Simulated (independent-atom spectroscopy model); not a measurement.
Simulated ion backscattering from a thin film (Rutherford cross sections with L'Ecuyer screening, mean atomic weights, no energy loss or resonances); ideal resolution, and atoms about as light as the ion give no peak. Conditions: 2 MeV ⁴He ions, scattering angle 120°.

**Question.** Which composition gives this spectrum?

| energy (keV) | relative intensity |
| --- | --- |
| 927 | 16.6 |
| 1587 | 79.7 |
| 1744 | 100.0 |

In this model the signal per atom, relative to the largest, is 0.0415 for the peak at 927, 0.398 for the peak at 1587, 1.00 for the peak at 1744.

A. Sr₃Cr₂O₈
B. SrCr₂O₄
C. Sr₂CrO₄
D. Sr₄Cr₃O₁₀

**Answer.** B. Assignments: 927 O, 1587 Cr, 1744 Sr. Intensity over signal per atom gives O 16.6/0.0415 ≈ 400, Cr 79.7/0.398 ≈ 200, Sr 100.0/1.00 ≈ 100, in the ratio 4 : 2 : 1.
